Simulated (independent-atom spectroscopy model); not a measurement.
X-ray reflectivity of MoSe₂ / Ga₂O₃ / Al / Al₂O₃

Simulated: specular X-ray reflectivity by Parratt recursion with Névot-Croce roughness and Henke factors; no beam divergence or background; θ is the grazing angle of incidence, not 2θ. Photon energy 10000 eV; layers from the top.

| layer | density (g/cm³) | thickness (nm) | roughness of its top (nm) |
| --- | --- | --- | --- |
| MoSe₂ | 6.88 | 17.7 | 0.13 |
| Ga₂O₃ | 5.85 | 7.8 | 0.88 |
| Al | 2.49 | 30.1 | 0.65 |
| Al₂O₃ | 3.95 | substrate | 0.42 |

(θ (°), log₁₀ R): (0.060, -0.01), (0.070, -0.01), (0.080, -0.01), (0.090, -0.01), (0.100, -0.01), (0.110, -0.01), (0.120, -0.01), (0.130, -0.01), (0.140, -0.02), (0.150, -0.02), (0.160, -0.02), (0.170, -0.02), (0.180, -0.02), (0.190, -0.03), (0.200, -0.03), (0.210, -0.03), (0.220, -0.04), (0.230, -0.04), (0.240, -0.05), (0.250, -0.06), (0.260, -0.07), (0.270, -0.11), (0.280, -0.19), (0.290, -0.35), (0.300, -0.54), (0.310, -0.84), (0.320, -1.17), (0.330, -1.02), (0.340, -0.88), (0.350, -0.95), (0.360, -1.22), (0.370, -1.65), (0.380, -1.74), (0.390, -1.58), (0.400, -1.58), (0.410, -1.66), (0.420, -1.62), (0.430, -1.47), (0.440, -1.38), (0.450, -1.42)

The reflectivity stays below one half from 0.29° on. Away from its ends the grid shows 3 minima deeper than 0.02 in log₁₀ R, and log₁₀ R is -1.4 at 0.45°.
